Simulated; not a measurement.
Input:

Input:
```yaml
crystal:
  lattice:
    - [5.1814296515, 2.9914998041, 3.9765918292]
    - [-5.1814296515, 2.9914998041, 3.9765918292]
    - [0.0, -5.9829996081, 3.9765918292]
  atoms:
    - { symbol: Te, position: [0.2849001378, 0.2849001378, 0.2849001378] }
    - { symbol: Te, position: [0.7150998622, 0.7150998622, 0.7150998622] }
    - { symbol: Te, position: [0.8843599862, 0.6173824717, 0.2375231149] }
    - { symbol: Te, position: [0.1156400138, 0.3826175283, 0.7624768851] }
    - { symbol: Te, position: [0.2375231149, 0.8843599862, 0.6173824717] }
    - { symbol: Te, position: [0.7624768851, 0.1156400138, 0.3826175283] }
    - { symbol: Te, position: [0.6173824717, 0.2375231149, 0.8843599862] }
    - { symbol: Te, position: [0.3826175283, 0.7624768851, 0.1156400138] }
    - { symbol: Mo, position: [0.9532642617, 0.2502324133, 0.0816633149] }
    - { symbol: Mo, position: [0.0467357383, 0.7497675867, 0.9183366851] }
    - { symbol: Mo, position: [0.0816633149, 0.9532642617, 0.2502324133] }
    - { symbol: Mo, position: [0.9183366851, 0.0467357383, 0.7497675867] }
    - { symbol: Mo, position: [0.2502324133, 0.0816633149, 0.9532642617] }
    - { symbol: Mo, position: [0.7497675867, 0.9183366851, 0.0467357383] }
kpoints:
  mp_grid: { grid: [6, 6, 6] }
hamiltonian:
  xc: r2scan
  pseudopotentials: { kind: paw }
scf:
  occupations: { method: gaussian, width: 0.05 }
relax:
  f_tol: 0.01
  max_steps: 60
  cell: { stress_tol: 0.008 }
output: { eigenvalues: true }
```

Output (shortened):

```
Pseudopotential: Te, paw, valence charge 16
Pseudopotential: Mo, paw, valence charge 14
Functional definition: r2SCAN
Crystal: 14 atoms, lattice volume = 369.829 Å³
Basis set: ecut = 500 eV, 9339 PW (Γ), exchange–correlation on 216×216×216 points (64 copies of the dense FFT grid, shifted against one another)
Bands: 128, of which v1, the nominal top of the filled ones, is band 106 counted from 1 (105 counted from 0)
Symmetry: 6 space group operations
Space group: R-3 (ITA 148), of the structure as read, at distance tolerance 7.2e-5 Å
k-points: 40 of 216
SCF iter   1: F=—  HF=-85768.287602 eV  |F-HF|=—  |Δ(HF+E_count)|=         —  Δρ=8.45e-3  dr2=3.19e-1  dr2_τ=1.53e-1  ethr=1.77e-3  ⟨swp⟩=6.0  Hψ=18415  notcnv=0  defer=94
preconditioner: auto → LDOS
SCF iter   2: F=—  HF=-85768.489434 eV  |F-HF|=—  |Δ(HF+E_count)|=   2.02e-1  Δρ=7.62e-3  dr2=5.56e-1  dr2_τ=4.95e-2  ethr=1.51e-4  ⟨swp⟩=3.0  Hψ=11067  notcnv=0  defer=652
SCF iter   3: F=—  HF=-85768.405367 eV  |F-HF|=—  |Δ(HF+E_count)|=   8.41e-2  Δρ=1.47e-3  dr2=3.10e-2  dr2_τ=1.11e-3  ethr=1.51e-4  ⟨swp⟩=3.0  Hψ=6175  notcnv=0  defer=652
SCF iter   4: F=—  HF=-85768.402099 eV  |F-HF|=—  |Δ(HF+E_count)|=   3.27e-3  Δρ=5.56e-4  dr2=3.00e-3  dr2_τ=8.51e-5  ethr=1.46e-5  ⟨swp⟩=2.0  Hψ=6822  notcnv=0  defer=652
SCF iter   5: F=—  HF=-85768.401399 eV  |F-HF|=—  |Δ(HF+E_count)|=   7.01e-4  Δρ=1.34e-4  dr2=8.86e-5  dr2_τ=1.07e-5  ethr=1.42e-6  ⟨swp⟩=2.0  Hψ=6626  notcnv=0  defer=652
SCF iter   6: F=—  HF=-85768.401824 eV  |F-HF|=—  |Δ(HF+E_count)|=   4.25e-4  Δρ=3.39e-5  dr2=3.78e-6  dr2_τ=3.66e-7  ethr=4.18e-8  ⟨swp⟩=2.0  Hψ=7932  notcnv=0  defer=652
SCF iter   7: F=—  HF=-85768.401825 eV  |F-HF|=—  |Δ(HF+E_count)|=   1.51e-6  Δρ=1.34e-5  dr2=7.89e-7  dr2_τ=5.14e-8  ethr=1.78e-9  ⟨swp⟩=2.0  Hψ=8472  notcnv=0  defer=652
SCF iter   8: F=-85768.401825 eV  HF=-85768.401825 eV  |F-HF|=2.60e-8  |Δ(HF+E_count)|=   1.41e-7  Δρ=3.54e-6  dr2=2.54e-8  dr2_τ=2.87e-9  ethr=4.72e-11  ⟨swp⟩=9.8  Hψ=25757  notcnv=0
SCF 1 converged in 8 iterations: F = -85768.401825 eV  dr2 = 2.54e-8
relax step   1: F+E_penalty+E_count = -85768.40182529 eV  Δ(F+E_penalty+E_count) = +0.000e0 eV  max|allowed force component| = 1.345e-2 eV/Å  Δτ_max = 0.0000 Å  P = +0.001 GPa  Ω = 369.829 Å³  (8 SCF iters, dr2 threshold 1.00e-7 eV, accepted)
Crystal: 14 atoms, lattice volume = 370.715 Å³
Basis set: ecut = 500 eV, 9375 PW (Γ), exchange–correlation on 216×216×216 points (64 copies of the dense FFT grid, shifted against one another)
iter 1 solved again at ethr=1.62e-7 eV; its pass at ethr=3.10e-3 eV (dr2=3.44e-4 eV) is discarded
SCF iter   1: F=—  HF=-85768.393541 eV  |F-HF|=—  |Δ(HF+E_count)|=         —  Δρ=4.23e-4  dr2=3.68e-4  dr2_τ=1.19e-2  ethr=1.62e-7  ⟨swp⟩=3.0  Hψ=21859  notcnv=0
preconditioner: auto → LDOS
SCF iter   2: F=—  HF=-85768.401334 eV  |F-HF|=—  |Δ(HF+E_count)|=   7.79e-3  Δρ=2.71e-4  dr2=5.39e-4  dr2_τ=2.36e-5  ethr=1.62e-7  ⟨swp⟩=3.0  Hψ=9961  notcnv=0
SCF iter   3: F=—  HF=-85768.401246 eV  |F-HF|=—  |Δ(HF+E_count)|=   8.89e-5  Δρ=1.08e-4  dr2=8.01e-5  dr2_τ=4.73e-6  ethr=1.62e-7  ⟨swp⟩=2.0  Hψ=7601  notcnv=0
SCF iter   4: F=—  HF=-85768.401238 eV  |F-HF|=—  |Δ(HF+E_count)|=   7.44e-6  Δρ=3.96e-5  dr2=1.76e-5  dr2_τ=1.17e-6  ethr=3.78e-8  ⟨swp⟩=2.0  Hψ=6568  notcnv=0
SCF iter   5: F=—  HF=-85768.401658 eV  |F-HF|=—  |Δ(HF+E_count)|=   4.20e-4  Δρ=1.86e-5  dr2=2.43e-6  dr2_τ=8.47e-8  ethr=8.30e-9  ⟨swp⟩=2.0  Hψ=6422  notcnv=0
SCF iter   6: F=—  HF=-85768.401657 eV  |F-HF|=—  |Δ(HF+E_count)|=   5.12e-7  Δρ=6.10e-6  dr2=1.31e-7  dr2_τ=3.89e-9  ethr=1.15e-9  ⟨swp⟩=2.0  Hψ=7921  notcnv=0
SCF iter   7: F=-85768.401657 eV  HF=-85768.401657 eV  |F-HF|=3.68e-9  |Δ(HF+E_count)|=   2.30e-8  Δρ=2.22e-6  dr2=1.00e-8  dr2_τ=2.13e-9  ethr=5.33e-12  ⟨swp⟩=4.1  Hψ=22759  notcnv=0
SCF 2 converged in 7 iterations: F = -85768.401657 eV  dr2 = 1.00e-8
relax step   2: F+E_penalty+E_count = -85768.40165707 eV  Δ(F+E_penalty+E_count) = +1.682e-4 eV  max|allowed force component| = 1.177e-2 eV/Å  Δτ_max = 0.0069 Å  P = +0.013 GPa  Ω = 370.715 Å³  energy of the carried Pulay correction = -1.832e-4 eV  (7 SCF …
Crystal: 14 atoms, lattice volume = 370.246 Å³
Basis set: ecut = 500 eV, 9363 PW (Γ), exchange–correlation on 216×216×216 points (64 copies of the dense FFT grid, shifted against one another)
iter 1 solved again at ethr=3.56e-8 eV; its pass at ethr=3.10e-3 eV (dr2=7.54e-5 eV) is discarded
SCF iter   1: F=—  HF=-85768.399770 eV  |F-HF|=—  |Δ(HF+E_count)|=         —  Δρ=1.96e-4  dr2=7.93e-5  dr2_τ=2.64e-3  ethr=3.56e-8  ⟨swp⟩=3.0  Hψ=20373  notcnv=0
preconditioner: auto → LDOS
SCF iter   2: F=—  HF=-85768.401506 eV  |F-HF|=—  |Δ(HF+E_count)|=   1.74e-3  Δρ=1.24e-4  dr2=1.21e-4  dr2_τ=4.76e-6  ethr=3.56e-8  ⟨swp⟩=3.0  Hψ=10117  notcnv=0
SCF iter   3: F=—  HF=-85768.401478 eV  |F-HF|=—  |Δ(HF+E_count)|=   2.80e-5  Δρ=4.98e-5  dr2=1.74e-5  dr2_τ=1.04e-6  ethr=3.56e-8  ⟨swp⟩=2.0  Hψ=7921  notcnv=0
SCF iter   4: F=—  HF=-85768.401904 eV  |F-HF|=—  |Δ(HF+E_count)|=   4.26e-4  Δρ=1.83e-5  dr2=3.69e-6  dr2_τ=2.52e-7  ethr=8.21e-9  ⟨swp⟩=2.0  Hψ=7601  notcnv=0
SCF iter   5: F=—  HF=-85768.401904 eV  |F-HF|=—  |Δ(HF+E_count)|=   2.11e-7  Δρ=8.24e-6  dr2=4.52e-7  dr2_τ=1.59e-8  ethr=1.74e-9  ⟨swp⟩=2.0  Hψ=6407  notcnv=0
SCF iter   6: F=—  HF=-85768.401904 eV  |F-HF|=—  |Δ(HF+E_count)|=   8.75e-8  Δρ=2.48e-6  dr2=2.25e-8  dr2_τ=6.93e-10  ethr=2.13e-10  ⟨swp⟩=2.0  Hψ=7923  notcnv=0
SCF iter   7: F=-85768.401904 eV  HF=-85768.401904 eV  |F-HF|=5.82e-10  |Δ(HF+E_count)|=   3.99e-9  Δρ=9.31e-7  dr2=1.74e-9  dr2_τ=4.15e-10  ethr=4.08e-12  ⟨swp⟩=6.1  Hψ=18638  notcnv=0
SCF 3 converged in 7 iterations: F = -85768.401904 eV  dr2 = 1.74e-9
relax step   3: F+E_penalty+E_count = -85768.40190417 eV  Δ(F+E_penalty+E_count) = -2.471e-4 eV  max|allowed force component| = 8.625e-4 eV/Å  Δτ_max = 0.0035 Å  P = -0.001 GPa  Ω = 370.246 Å³  energy of the carried Pulay correction = -8.625e-5 eV  (7 SCF …
Crystal: 14 atoms, lattice volume = 370.246 Å³
iter 1 solved again at ethr=7.97e-8 eV; its pass at ethr=3.10e-3 eV (dr2=1.69e-4 eV) is discarded
SCF iter   1: F=—  HF=-85768.401554 eV  |F-HF|=—  |Δ(HF+E_count)|=         —  Δρ=1.97e-5  dr2=3.09e-8  dr2_τ=3.03e-8  ethr=7.97e-8  ⟨swp⟩=4.0  Hψ=33415  notcnv=0
preconditioner: auto → LDOS
SCF iter   2: F=—  HF=-85768.401997 eV  |F-HF|=—  |Δ(HF+E_count)|=   4.43e-4  Δρ=1.05e-6  dr2=1.13e-8  dr2_τ=8.24e-10  ethr=1.46e-11  ⟨swp⟩=3.1  Hψ=11057  notcnv=0
SCF iter   3: F=—  HF=-85768.401997 eV  |F-HF|=—  |Δ(HF+E_count)|=   2.02e-9  Δρ=8.53e-7  dr2=1.27e-8  dr2_τ=3.85e-10  ethr=5.35e-12  ⟨swp⟩=2.0  Hψ=9125  notcnv=0
SCF iter   4: F=—  HF=-85768.401997 eV  |F-HF|=—  |Δ(HF+E_count)|=  2.91e-11  Δρ=2.39e-7  dr2=6.66e-10  dr2_τ=1.05e-11  ethr=5.35e-12  ⟨swp⟩=2.0  Hψ=6082  notcnv=0
SCF iter   5: F=—  HF=-85768.401997 eV  |F-HF|=—  |Δ(HF+E_count)|=  4.37e-11  Δρ=6.59e-8  dr2=5.85e-11  dr2_τ=6.53e-13  ethr=1.00e-12  ⟨swp⟩=1.0  Hψ=5120  notcnv=0
SCF iter   6: F=-85768.401997 eV  HF=-85768.401997 eV  |F-HF|=4.37e-11  |Δ(HF+E_count)|=  2.91e-11  Δρ=1.91e-8  dr2=2.27e-12  dr2_τ=1.23e-13  ethr=1.00e-12  ⟨swp⟩=6.6  Hψ=24365  notcnv=0
SCF 4 converged in 6 iterations: F = -85768.401997 eV  dr2 = 2.27e-12
relax step   4: F+E_penalty+E_count = -85768.40199695 eV  Δ(F+E_penalty+E_count) = -9.279e-5 eV  max|allowed force component| = 8.582e-4 eV/Å  Δτ_max = 0.0000 Å  P = -0.001 GPa  Ω = 370.246 Å³  stress off target by 2.39e-3 GPa  SCF on the basis re-selected at …
basis re-selected at this cell: Δ(F+E_penalty+E_count) = -9.279e-5 eV, ΔP = +0.000 GPa vs the last step
the relaxation is at rest under the 6 symmetry operations that the run kept from its start: a minimum is not shown …
SCF converged after 6 iterations
Free energy (F): -85768.401997 eV
Harris-Foulkes:  -85768.401997 eV  (|F-HF|=4.37e-11)
Internal energy: -85768.398486 eV  (E = F + TS)
E sigma→0 (E₀):  -85768.400241 eV
Entropy (-TS):   -0.003511 eV (-0.251 meV/atom)
Fermi energy:    11.020349 eV
--- Per-component energies (eV) ---
  E_band       = -3043.836173
  E_kinetic    = 4091.777195
  E_local      = -21168.106143  (includes V_loc(G=0)·N_el)
  E_nonlocal   = -1619.569825
  E_hartree    = 10967.348268
  E_xc         = -1992.756737
  E_vxc        = -2430.393838  (∫ρ·V_xc dr)
  E_paw        = -56801.322694  (= ΣΔE_a)
  E_vpaw       = -4008.223394  (= ΣTr[D̂ρ^β])
  E_aug_tail   = -0.000298  (compensation charges beyond the density's cutoff)
  E_vtau       = 155.983482  (kinetic-family band-sum trace: ∫τ·v_τ [+ j·A + Jᵃ·Aᵃ] dr)
  E_ewald      = -19246.719873
  E_core_change = 0.951622  (= ΣΔE_core)
  E_smearing   = -0.003511  (= −TS)
  E_closure    =  0.000000  (closes the sum)
  Σ components = -85768.401997   (vs F -85768.401997, Δ=0.00e0)
  [band-id]    e_kinetic+e_local+e_nonlocal+2·e_hartree+e_vxc+e_vpaw+e_augmentation_tail+e_vtau = -3043.836286   (vs E_band -3043.836173, Δ=-1.14e-4)
--- Forces (eV/Å), atoms counted from 1 ---
  atom   1  Te     0.00000000     0.00000000     0.00085818
  atom   2  Te     0.00000000     0.00000000    -0.00085818
  atom   3  Te    -0.00070116    -0.00002252    -0.00050872
  atom   4  Te     0.00070116     0.00002252     0.00050872
  atom   5  Te     0.00037008    -0.00059596    -0.00050872
  atom   6  Te    -0.00037008     0.00059596     0.00050872
  atom   7  Te     0.00033108     0.00061848    -0.00050872
  atom   8  Te    -0.00033108    -0.00061848     0.00050872
  atom   9  Mo     0.00041109     0.00002705     0.00030737
  atom  10  Mo    -0.00041109    -0.00002705    -0.00030737
  atom  11  Mo    -0.00022897     0.00034249     0.00030737
  atom  12  Mo     0.00022897    -0.00034249    -0.00030737
  atom  13  Mo    -0.00018212    -0.00036954     0.00030737
  atom  14  Mo     0.00018212     0.00036954    -0.00030737
  max |Σ_I F_I| component: 2.66e-18 eV/Å
--- Stress (GPa, compression-positive) ---
        0.000317       0.000000       0.000000
        0.000000       0.000317       0.000000
        0.000000       0.000000      -0.002387
  P = ⅓ Tr σ = -0.0006 GPa (-0.006 kbar)
--- Band table (eV; the first three rows and the last of 40) ---
  k-point 0: bands = ["-51.5726", "-51.4522", "-51.4238", "-51.4238", "-51.3650", "-51.3650", "-26.3827", "-26.3826", "-26.3826", "-26.3768", "-26.3766", "-26.3766", "-26.3668", "-26.3657", "-26.3637", "-26.3637", "-26.3624", "-26.3624", "-26.3622", …
  k-point 1: bands = ["-51.5726", "-51.4523", "-51.4239", "-51.4238", "-51.3650", "-51.3649", "-26.3837", "-26.3830", "-26.3821", "-26.3769", "-26.3764", "-26.3756", "-26.3673", "-26.3659", "-26.3642", "-26.3639", "-26.3628", "-26.3622", "-26.3608", …
  k-point 2: bands = ["-51.5725", "-51.4524", "-51.4241", "-51.4238", "-51.3650", "-51.3648", "-26.3847", "-26.3838", "-26.3820", "-26.3765", "-26.3759", "-26.3746", "-26.3685", "-26.3664", "-26.3643", "-26.3637", "-26.3634", "-26.3619", "-26.3592", …
  k-point 39: bands = ["-51.5720", "-51.4528", "-51.4244", "-51.4244", "-51.3645", "-51.3645", "-26.3883", "-26.3818", "-26.3818", "-26.3769", "-26.3739", "-26.3739", "-26.3699", "-26.3699", "-26.3649", "-26.3632", "-26.3632", "-26.3626", "-26.3548", …
--- Relaxed structure (3 steps of the walk, 3 accepted, 1 SCFs on fresh bases) ---
  F+E_penalty+E_count = -85768.40199695 eV   max|allowed force component| = 8.582e-4 eV/Å   (the final SCF, on the basis selected at the relaxed cell)
  cell:  # Å, volume = 370.2459 Å³
    - [5.185531864372919, 2.9938682178037452, 3.974779574060403]
    - [-5.185531864372919, 2.9938682178037452, 3.974779574060403]
    - [-5.276083239517972e-19, -5.9877364355575144, 3.9747795740980467]
  atoms:
    - { symbol: Te, position: [0.28503043766802405, 0.28503043766802405, 0.285030437668024] }
    - { symbol: Te, position: [0.7149695623319762, 0.7149695623319762, 0.714969562331976] }
    - { symbol: Te, position: [0.8845325119330062, 0.6174381643220729, 0.23708132938358012] }
    - { symbol: Te, position: [0.11546748806699392, 0.38256183567792734, 0.7629186706164198] }
    - { symbol: Te, position: [0.2370813293835804, 0.8845325119330061, 0.6174381643220724] }
    - { symbol: Te, position: [0.7629186706164197, 0.11546748806699408, 0.3825618356779274] }
    - { symbol: Te, position: [0.6174381643220728, 0.23708132938358029, 0.8845325119330061] }
    - { symbol: Te, position: [0.38256183567792745, 0.7629186706164197, 0.11546748806699386] }
    - { symbol: Mo, position: [0.9532561368533929, 0.24998079796463699, 0.08183378832717597] }
    - { symbol: Mo, position: [0.04674386314660717, 0.7500192020353631, 0.918166211672824] }
    - { symbol: Mo, position: [0.0818337883271762, 0.9532561368533929, 0.24998079796463696] }
    - { symbol: Mo, position: [0.9181662116728238, 0.046743863146606945, 0.7500192020353631] }
    - { symbol: Mo, position: [0.24998079796463685, 0.08183378832717597, 0.9532561368533929] }
    - { symbol: Mo, position: [0.7500192020353631, 0.918166211672824, 0.04674386314660717] }
```

Cost: around 14 core-minutes (rough) on shared cores.

The first step of the workflow began from a Materials Project structure, measured or hypothetical; the Crystallography Open Database files this formula in space group No. 148, but the cells were not matched. Its standing as an ambient phase is unchecked. Symmetry was held in the r²SCAN relaxation; whether a distortion lowers the energy is not shown. No spin polarisation was allowed. Spin–orbit coupling is left out wherever it is not named.

Potentials: the later of the program's two PAW sets.

The program is a plane-wave DFT code.
